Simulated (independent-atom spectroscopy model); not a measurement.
Calculated for a thin film: kinematic factor at the mean atomic weight, Rutherford cross section in the laboratory frame with L'Ecuyer screening, area = atoms × cross section. Energy loss, isotope splitting and nuclear resonances are left out, resolution is ideal, and atoms about as light as the ion give no peak. Conditions: 1.5 MeV ⁴He ions, scattering angle 160°.

Task: Which composition gives this spectrum?

| energy (keV) | relative intensity |
| --- | --- |
| 116 | 0.49 |
| 556 | 17.7 |
| 1130 | 96.1 |
| 1320 | 100.0 |

In this model the signal per atom, relative to the largest, is 0.00163 for the peak at 116, 0.0221 for the peak at 556, 0.240 for the peak at 1130, 1.00 for the peak at 1320.

A. Li₃Mn₄SbO₈
B. LiMnSbO₄
C. Li₂Mn₃SbO₈
D. Li₄Mn₅SbO₁₂

Result: A. Assignments: 116 Li, 556 O, 1130 Mn, 1320 Sb. Intensity over signal per atom gives Li 0.49/0.00163 ≈ 300, O 17.7/0.0221 ≈ 800, Mn 96.1/0.240 ≈ 400, Sb 100.0/1.00 ≈ 100, in the ratio 3 : 8 : 4 : 1.
